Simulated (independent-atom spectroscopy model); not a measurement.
Computed as the mass-weighted sum of elemental attenuation coefficients from the Elam tables.

**Question.** What fraction of a narrow beam of 2.03 keV photons passes 0.00076 mm of ThTeSO₇ (density 5.776 g/cm³)?

**Answer.** The formula mass is 503.7 g/mol (xraylib weights).

```csv
element,atoms,mass fraction,μ/ρ (cm²/g),product
Th,1,0.4606,1686,776.4
Te,1,0.2533,1766,447.5
S,1,0.0637,370.0,23.56
O,7,0.2224,666.3,148.2
```

The sum is μ/ρ = 1396 cm²/g, so μ = 8061 cm⁻¹ and the transmission is exp(−μt) = 0.542.
